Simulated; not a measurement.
# KSrCeSbO6: what a change of scf.algorithm, scf.occupations.method, scf.occupations.width does

All numbers are calculated (PBEsol+U (Ce 5 eV), no spin polarisation, no spin-orbit coupling; PAW set soft_2, 420 eV, k-mesh 2×2×2 shifted by half a step), not measured. These are the settings of the reference run.

Cell:

```
cell
1.0
     0.0000   -4.1876    4.1876
     0.0000    4.1876    4.1876
    -8.3752    0.0000    0.0000
Ce K O Sb Sr
2 2 12 2 2
Direct
  0.0000 0.0000 0.0000
  0.5000 0.5000 0.5000
  0.0000 0.5000 0.7500
  0.5000 0.0000 0.2500
  0.0000 0.0000 0.7374
  0.5000 0.5000 0.2374
  0.0000 0.0000 0.2626
  0.5000 0.5000 0.7626
  0.2374 0.7626 0.5000
  0.7374 0.2626 0.0000
  0.7626 0.2374 0.5000
  0.2626 0.7374 0.0000
  0.7626 0.7626 0.5000
  0.2626 0.2626 0.0000
  0.2374 0.2374 0.5000
  0.7374 0.7374 0.0000
  0.0000 0.0000 0.5000
  0.5000 0.5000 0.0000
  0.0000 0.5000 0.2500
  0.5000 0.0000 0.7500
```

The reference run of this cell is solved again as a single point with these keys changed:

| key | reference run | changed run |
| --- | --- | --- |
| scf.algorithm | not typed | density_mixing |
| scf.occupations.method | gaussian | methfessel_paxton |
| scf.occupations.width | 0.02 | 0.3 |

**Question.** Does this change matter?

**Answer.** 

| quantity | reference run | changed run |
| --- | --- | --- |
| energy, changed less reference (meV an atom) | 0 | 0.0 |
| pressure (GPa) | -0.1 | -0.1 |
| largest force (eV/Å) | 0.04 | 0.04 |
| gap on the mesh (eV) | 2.73 | 2.73 |

The results hardly move, so these settings together matter little here. It took 13 iterations.

Caveats: a single point, atoms not relaxed again; semilocal functionals make gaps too small and can close them.

Time and hardware: 5 timed runs behind this took 2.3 to 84 s of wall time each (median 11 s), on 8 threads of Arm Neoverse V1. Among them: PBEsol+U single point (20 atoms), 2.7 s; PBEsol+U cell relaxation (10 atoms), 22 s; PBEsol phonon run, 84 s. Launch command: `dft run input.yaml --threads 8 --pin off --max-ram 14336MiB --backend cpu --events-out ev --progress --plain --runs-dir out`. The times give a sense of scale, and aren't a controlled comparison. The hosts were shared with other jobs. The program was a development build.
